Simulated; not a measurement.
# Vacancy hop by nudged elastic band: NaGeAu

Input:

```yaml
crystal:
  lattice:
    - [-2.18953525, 3.583866, 3.72894415]
    - [8.758142, 0.0, -5.9e-07]
    - [2.18953525, 3.583866, -3.72894415]
  atoms:
    - { symbol: Na, position: [0.58969442, 0.29347357, 0.41425597] }
    - { symbol: Ge, position: [0.64102928, 0.16184228, 0.99937576] }
    - { symbol: Ge, position: [0.00311516, 0.16332215, 0.34935386] }
    - { symbol: Au, position: [0.1996394, 0.00270689, 0.19910437] }
    - { symbol: Au, position: [0.8005396, -0.00128849, 0.79004437] }
    - { symbol: Na, position: [0.59143267, 0.79375411, 0.41123243] }
    - { symbol: Na, position: [0.21700829, 0.86061537, 0.78066457] }
    - { symbol: Ge, position: [0.64880847, 0.66210563, 0.99899443] }
    - { symbol: Ge, position: [0.00134827, 0.66344406, 0.35745835] }
    - { symbol: Au, position: [0.20186041, 0.49770356, 0.20588464] }
    - { symbol: Au, position: [0.79571764, 0.50236993, 0.79416886] }
kpoints:
  mp_grid: { grid: [3, 2, 3] }
magnetization:
  spin_polarized: false
scf:
  occupations: { method: cold, width: 0.15 }
hamiltonian:
  pseudopotentials: { kind: paw }
  xc: pbe
basis:
  ecutwfc: 420
neb:
  images: 3
  relax_end_points: true
  climbing: true
  f_tol: 0.05
  max_iterations: 40
  order_check: false
  final_atoms:
    - { symbol: Na, position: [0.22155291, 0.36039029, 0.77680898] }
    - { symbol: Ge, position: [0.64102928, 0.16184228, 0.99937576] }
    - { symbol: Ge, position: [0.00311516, 0.16332215, 0.34935386] }
    - { symbol: Au, position: [0.1996394, 0.00270689, 0.19910437] }
    - { symbol: Au, position: [0.8005396, -0.00128849, 0.79004437] }
    - { symbol: Na, position: [0.59143267, 0.79375411, 0.41123243] }
    - { symbol: Na, position: [0.21700829, 0.86061537, 0.78066457] }
    - { symbol: Ge, position: [0.64880847, 0.66210563, 0.99899443] }
    - { symbol: Ge, position: [0.00134827, 0.66344406, 0.35745835] }
    - { symbol: Au, position: [0.20186041, 0.49770356, 0.20588464] }
    - { symbol: Au, position: [0.79571764, 0.50236993, 0.79416886] }
```

Run with:

```bash
dft run input.yaml --threads 4 --pin off --max-ram 8192MiB --backend cpu --events-out ev --progress --plain --runs-dir out
```

Origin of the cell: a database entry, scaled a little.

The cell is 1×2×1 cells of NaGeAu with one Na taken out; atom 1 (Na) hops into the empty site, 3.49 Å away before the end points are relaxed. All atoms were shaken by about 0.02 Å first.

Output (shortened):

```
Warning: neb: disabling space-group detection — the band's intermediate images generally break the endpoint symmetry, so no spatial operation reduces the k-mesh or symmetrises the density, ex […]
Pseudopotentials: kind: paw
Pseudopotential: Na, paw, valence charge 9, recommended cutoff 420 eV (normal), Na.paw
Pseudopotential: Ge, paw, valence charge 14, recommended cutoff 420 eV (normal), Ge.paw
Pseudopotential: Au, paw, valence charge 19, recommended cutoff 420 eV (normal), Au.paw
Functional definition: PBE
  exchange = pbe_x(kappa = kappa, mu = beta*pi^2/3)
  correlation = pbe_c(beta = beta)
parallel-image band execution: 3 concurrent image workers
NEB image 0
Crystal: 11 atoms, lattice volume = 234.088 Å³
Basis set: ecut = 420 eV, 4551 PW (Γ), exchange–correlation on 80×120×80 points (8 copies of the dense FFT grid, shifted against one another)
[… 9 lines left out …]
Initial density: superposition of atomic densities (neutral atoms: chi_scale 0, normalization atom), corrected by the library's trained network
Functional: x = pbe(κ = 0.804, μ = 0.219515), c = pbe(β = 0.066725)
SCF iter   1: F=—  HF=-74238.673569 eV  Δρ=2.71e-3  dr2=2.02e-2  defer=4
SCF iter   2: F=—  HF=-74238.677909 eV  S|Δr|=    0.00e0  Δρ=1.74e-3  dr2=1.29e-2  defer=10
SCF iter   3: F=—  HF=-74238.674831 eV  S|Δr|=    0.00e0  Δρ=5.21e-4  dr2=1.15e-3  defer=10
SCF iter   4: F=—  HF=-74238.674601 eV  S|Δr|=    0.00e0  Δρ=9.82e-5  dr2=2.69e-5  defer=10
SCF iter   5: F=—  HF=-74238.674765 eV  S|Δr|=    0.00e0  Δρ=3.70e-5  dr2=4.78e-6  defer=10
SCF iter   6: F=—  HF=-74238.674765 eV  S|Δr|=    0.00e0  Δρ=1.12e-5  dr2=3.39e-7  defer=10
SCF iter   7: F=-74238.674765 eV  HF=-74238.674765 eV  S|Δr|=    0.00e0  Δρ=3.70e-6  dr2=2.95e-8
NEB iter   1: max|band force component| = 1.245e0 eV/Å  barrier→ = 0.9958 eV  barrier← = 1.1304 eV  Δτ_max = 0.1620 Å  (42 SCF iters)
NEB iter   2: max|band force component| = 6.688e-1 eV/Å  barrier→ = 0.7494 eV  barrier← = 0.8841 eV  Δτ_max = 0.0871 Å  (23 SCF iters)
NEB iter   3: max|band force component| = 1.702e-1 eV/Å  barrier→ = 0.7013 eV  barrier← = 0.8360 eV  CI = image 2  Δτ_max = 0.0564 Å  (22 SCF iters)
NEB iter   4: max|band force component| = 5.096e-2 eV/Å  barrier→ = 0.6991 eV  barrier← = 0.8337 eV  CI = image 2  Δτ_max = 0.0139 Å  (19 SCF iters)
NEB iter   5: max|band force component| = 1.138e-2 eV/Å  barrier→ = 0.6986 eV  barrier← = 0.8332 eV  CI = image 2  Δτ_max = 0.0000 Å  (17 SCF iters)
--- NEB band (5 images, 5 band iterations, 123 SCF iterations, 44 more in tests of the images' electronic states and relaxations of end points) ---
  forward barrier  = 0.698567 eV
  backward barrier = 0.833234 eV
  lagrangian_above_aufbau_ev (what the smearing adds, to first order; not taken off the barriers): saddle image -0.005699 eV, end points +0.011073 and +0.010944 eV
  climbing image's point = of an order that was not read
  energies are F+E_penalty+E_count in eV, relative to image 0
  image     s (Å)  Δ vs image 0  max|band force component| (eV/Å)
      0    0.0000      0.000000                                 —
      1    0.7903      0.344586                          7.035e-3
  *   2    1.5806      0.698567                          1.138e-2
      3    2.4396      0.284222                          3.485e-3
      4    3.2987     -0.134667                                 —
```

The converged band:

| image | path over all atoms (Å) | ΔF (eV) | Na x | y | z (Å) |
| --- | --- | --- | --- | --- | --- |
| 0 | 0.00 | 0.000 | 2.22 | 3.58 | 0.64 |
| 1 | 0.79 | 0.345 | 2.66 | 3.58 | -0.04 |
| 2 | 1.58 | 0.699 | 3.14 | 3.58 | -0.71 |
| 3 | 2.44 | 0.284 | 3.69 | 3.58 | -1.41 |
| 4 | 3.30 | -0.135 | 4.31 | 3.58 | -2.05 |

Relaxed start, forces in eV/Å:

```xyz
11
Lattice="-2.190 3.584 3.729 8.758 0.000 0.000 2.190 3.584 -3.729" Properties=species:S:1:pos:R:3:forces:R:3 pbc="T T T" image=0
Na    2.220    3.580    0.637    0.001    0.001    0.001
Ge    2.192    5.906   -1.296   -0.001    0.001   -0.001
Ge    2.192    1.254   -1.296   -0.001   -0.001   -0.002
Au    0.009    1.437    0.044    0.000   -0.001    0.000
Au    0.009    5.723    0.045    0.000    0.002   -0.001
Na    6.546    3.581    0.620    0.000    0.000    0.000
Na    8.736    3.581   -2.069    0.001    0.000    0.001
Ge    6.571    5.896   -1.332    0.000    0.000    0.002
Ge    6.570    1.267   -1.333    0.000   -0.002    0.001
Au    4.384    1.466   -0.012   -0.001    0.000    0.000
Au    4.384    5.696   -0.013    0.000   -0.001    0.000
```

Highest image (2), forces in eV/Å:

```xyz
11
Lattice="-2.190 3.584 3.729 8.758 0.000 0.000 2.190 3.584 -3.729" Properties=species:S:1:pos:R:3:forces:R:3 pbc="T T T" image=2
Na    3.140    3.580   -0.715   -0.005    0.000   -0.001
Ge    2.202    5.974   -1.354    0.000   -0.011    0.000
Ge    2.202    1.185   -1.354   -0.001    0.011    0.000
Au    0.035    1.439    0.015    0.002   -0.002   -0.004
Au    0.035    5.720    0.015    0.002    0.002   -0.004
Na    6.543    3.580    0.606   -0.001    0.000    0.000
Na    8.810    3.580   -2.033   -0.001    0.000   -0.001
Ge    6.550    5.905   -1.337    0.006    0.000   -0.002
Ge    6.549    1.255   -1.338    0.006    0.000   -0.002
Au    4.421    1.357    0.064   -0.003   -0.001    0.007
Au    4.421    5.803    0.063   -0.003    0.001    0.008
```

Relaxed end, forces in eV/Å:

```xyz
11
Lattice="-2.190 3.584 3.729 8.758 0.000 0.000 2.190 3.584 -3.729" Properties=species:S:1:pos:R:3:forces:R:3 pbc="T T T" image=4
Na    4.308    3.579   -2.046    0.004   -0.001    0.000
Ge    2.236    5.897   -1.345    0.002    0.000    0.002
Ge    2.238    1.259   -1.344    0.000    0.000    0.001
Au    0.016    1.459   -0.030   -0.002    0.000    0.002
Au    0.016    5.698   -0.028    0.000    0.000    0.001
Na    6.581    3.580    0.686   -0.002   -0.001   -0.001
Na    8.838    3.579   -2.056   -0.002    0.001   -0.003
Ge    6.520    5.915   -1.324   -0.002    0.002   -0.001
Ge    6.519    1.245   -1.325   -0.001   -0.004    0.000
Au    4.364    1.453    0.043    0.001   -0.001   -0.002
Au    4.363    5.706    0.041    0.001    0.002    0.001
```

Barrier of this path: 0.70 eV forwards, 0.83 eV backwards, after 5 band iterations.

Caveats: no moments, though an odd count or open d shells may carry them; no spin-orbit coupling, though heavy elements are present; the k mesh is coarse if the cell is a metal; a small cell with a neutral vacancy and no spin, whose shape can make like sites unlike; the cell is held at a rescaled volume, and strain moves barriers; the hop was drawn among near neighbours and need not be the easiest path; few images and a loose tolerance, and neither the top nor the ends were tested for their order.

It ran for 2.3 min on 4 threads of Arm Neoverse V2, with other jobs on the host, peak memory 1.4 GiB, from the program's own first density.
